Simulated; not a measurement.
SiO$_{2}$:
Space group P6₃/mmc (No. 194); a = 2.624 Å, b = 2.624 Å, c = 11.652 Å, α = 90.00°, β = 90.00°, γ = 120.00°

```
atom  site  symmetry       x       y       z
----  ----  --------  ------  ------  ------
Si      2c      -6m2  0.3333  0.6667  0.2500
O       4f       3m.  0.6667  0.3333  0.1567
```

Relaxed at zero pressure with PBE (plane waves, PAW).

Task: The volume is raised by 3 % and shape and atoms relax at that volume. What pressure results, and how do the axes share the change?

Result: -0.1 GPa; a 0.0 %, b 0.0 %, c 3.0 %; the energy rises by 0 meV/atom.

Task: The gap sampled on the k-mesh is 3.19 eV before. And after?

Result: 3.20 eV.

Task: Give the new structure.

Result: 
Space group P6₃/mmc (No. 194); a = 2.625 Å, b = 2.625 Å, c = 11.999 Å, α = 90.00°, β = 90.00°, γ = 120.00°

```csv
atom,site,symmetry,x,y,z
Si,2c,-6m2,0.3333,0.6667,0.2500
O,4f,3m.,0.6667,0.3333,0.1594
```

The phase is kept; no other phase was compared at this pressure.

Space group P6_3/mmc. A made-up cell: these elements were put on the sites of a structure type; the Crystallography Open Database files this formula in space group No. 194, but the cells were not matched. It is not the phase usual at ambient conditions (space group No. 92, 152, 154). Symmetry was held in the PBE relaxation; its stability against distortions is not shown here. The volume moved by 58 % from the start of the relaxation. A crystal of weakly bound layers computed without a dispersion correction: the cell and the soft elastic constants depend strongly on that.

Potentials: the later of the program's two PAW sets.
